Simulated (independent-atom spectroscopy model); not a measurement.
Simulated characterisation of YCo₂Ge₂

Density 7.526 g/cm³ (from a DFT-relaxed cell); formula mass 352 g/mol; mass fractions Y 25.3 %, Co 33.5 %, Ge 41.3 %.

**Electron-excited X-ray lines.** Simulated for a thin foil from relativistic binary-encounter-Bethe cross sections with tabulated yields, Coster-Kronig feeding and branching; no absorption or detector response. Only a fixed set of main lines is modelled (Kα, Kβ; from Sc Lℓ, Lη, Lα, Lβ1-4,6,15, Lγ1-3; from Gd Mα and Mβ, which are rough), and Siegbahn partners within 80 eV are merged at their weighted mean. Lines under 0.5 % are left out.

Conditions: 200 keV beam, spectrum up to 20 keV.

Peaks as energy (keV) (assignment, relative intensity): 0.678 (Co Lℓ, 7.2), 0.693 (Co Lη, 1.9), 0.776 (Co Lα1,2, 82.4), 0.791 (Co Lβ1, 23.6), 0.866 (Co Lβ3,4, 4.6), 1.037 (Ge Lℓ, 4.9), 1.068 (Ge Lη, 1.9), 1.188 (Ge Lα1,2, 100.0), 1.219 (Ge Lβ1, 42.3), 1.291 (Ge Lβ3,4, 5.5), 1.686 (Y Lℓ, 2.0), 1.762 (Y Lη, 0.75), 1.922 (Y Lα1,2, 51.5), 1.996 (Y Lβ1, 22.0), 2.068 (Y Lβ3,4, 3.3), 6.925 (Co Kα1,2, 99.2), 7.649 (Co Kβ1,3, 13.4), 9.876 (Ge Kα1,2, 84.0), 10.980 (Ge Kβ1,3, 12.0), 14.933 (Y Kα1,2, 28.7), 16.734 (Y Kβ1,3, 4.6), 17.013 (Y Kβ2, 0.63).

**X-ray fluorescence.** Calculated with the Sherman equation for a thick sample under monochromatic light: primary fluorescence only, ideal detector. Only a fixed set of main lines is modelled (Kα, Kβ; from Sc Lℓ, Lη, Lα, Lβ1-4,6,15, Lγ1-3; from Gd Mα and Mβ, which are rough), and Siegbahn partners within 80 eV are merged at their weighted mean. Lines under 1 keV or 0.3 % are left out.

Conditions: 17.479 keV photons, incidence 60°, take-off 40° from the surface.

| energy (keV) | assignment | relative intensity | depth (μm) |
| --- | --- | --- | --- |
| 6.925 | Co Kα1,2 | 23.2 | 5.4 |
| 7.649 | Co Kβ1,3 | 3.8 | 6.5 |
| 9.876 | Ge Kα1,2 | 64.0 | 5.9 |
| 10.980 | Ge Kβ1,3 | 11.0 | 7.1 |
| 14.933 | Y Kα1,2 | 100.0 | 7.6 |
| 16.734 | Y Kβ1,3 | 19.0 | 9.0 |
| 17.013 | Y Kβ2 | 2.7 | 9.2 |

The depth is the 1/e sampling depth of each line in this geometry.

**Electron mean free paths.** Calculated: TPP-2M for λ, Dirac partial waves of free atoms for elastic scattering, and the effective attenuation length L = λ(1 − 0.738 ω), ω being the single-scattering albedo. The TPP-2M gap parameter is set to 0, which shortens the paths if the solid is an insulator. Both formulas are extrapolated above 2 keV.

TPP-2M valence count per formula unit: 29; free-electron plasmon energy 22.7 eV.

| energy (eV) | inelastic λ (nm) | elastic (nm) | transport (nm) | albedo | attenuation length (nm) |
| --- | --- | --- | --- | --- | --- |
| 168 | 0.572 | 0.320 | 0.891 | 0.391 | 0.407 |
| 700 | 1.37 | 0.646 | 2.84 | 0.325 | 1.04 |
| 1000 | 1.78 | 0.787 | 4.38 | 0.289 | 1.40 |
| 1400 | 2.30 | 0.953 | 6.81 | 0.252 | 1.87 |
| 3000 | 4.20 | 1.51 | 19.9 | 0.174 | 3.66 |
| 5000 | 6.39 | 2.09 | 42.9 | 0.130 | 5.78 |
| 6370 | 7.81 | 2.48 | 62.8 | 0.111 | 7.17 |
| 8000 | 9.45 | 2.90 | 89.9 | 0.095 | 8.79 |

**Photoelectron survey.** Simulated survey. Each area is atoms × Dirac-Hartree-Slater cross section × dipole angular factor (unpolarised light) × TPP-2M mean free path, with flat transmission and tabulated elemental binding energies, so there are no chemical shifts. The TPP-2M gap parameter is set to 0, which shortens the paths if the solid is an insulator. Listed are full shells bound by more than 14 eV, with kinetic energy above 150 eV and area above 1 % of the strongest (a doublet is listed only if both partners pass the cuts on binding and kinetic energy, and then whole if its stronger partner passes 1 %); Auger lines and the 2s levels of N, O and F are left out, and shallow levels are bands in real solids.

Conditions: photon energy 1253.6 eV, 54.7° between source and analyser.

```
binding energy (eV)  assignment  relative intensity
               23.1     Y 4p3/2                 4.4
               24.4     Y 4p1/2                 2.3
               29.2    Ge 3d5/2                15.3
               29.8    Ge 3d3/2                10.5
               43.8        Y 4s                 2.3
               58.9    Co 3p3/2                19.5
               59.9    Co 3p1/2                10.0
              101.0       Co 3s                11.1
              120.8    Ge 3p3/2                34.1
              124.9    Ge 3p1/2                17.6
              155.8     Y 3d5/2                28.2
              157.7     Y 3d3/2                19.3
              180.1       Ge 3s                15.6
              298.8     Y 3p3/2                28.6
              310.6     Y 3p1/2                14.4
              392.0        Y 3s                10.6
              778.1    Co 2p3/2               100.0
              793.2    Co 2p1/2                50.4
              925.1       Co 2s                26.6
```
